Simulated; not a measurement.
Values for one crystal, relaxed and computed with an electronic-structure code at the PBEsol level (PAW); other levels are named.

- Volume per atom: 14.26 Å³
- Electronic character: metallic (no gap)
- Debye temperature from the elastic constants: 424 K
- Gap with spin–orbit coupling: none (metallic)
- Formation energy from the elements (no fitted shifts): -0.93 eV/atom
- Density of states at the Fermi level: 0.23 states/eV per atom (mean over ±0.08 eV)
- Bulk modulus (Birch–Murnaghan fit): 166 GPa

Which of these materials gives this?
(A) TiAl, CsCl type
(B) Al2Au, fluorite or antifluorite type
(C) AlPd, P2_13 (Al on 4a, Pd on 4a)
(D) AlNi, CsCl type

C, AlPd, P2_13 (Al on 4a, Pd on 4a)

The first step of the workflow began from a Materials Project structure, measured or hypothetical; the Crystallography Open Database copy checked does not list it. With Al and Pd taken as one species the cell has the higher symmetry Pa-3, so it may be an ordered model of a mixed-site phase. Whether it is the stable phase at ambient conditions was not checked. Symmetry was held in the PBEsol relaxation; of distortions, only those at the zone centre were tested. No spin polarisation was allowed. As this level gives no gap, shear constants depend on the k-mesh and smearing (Fermi–Dirac, 0.1 eV here). The references are the lowest solids computed at this level, not always the standard phases. Scalar-relativistic: spin–orbit coupling is off unless named, which matters more the heavier the elements.

Potentials: the earlier of the program's two PAW sets. The files were generated under PBE; for other functionals the program regenerates the frozen cores, and for LDA and PBEsol the local potential too.
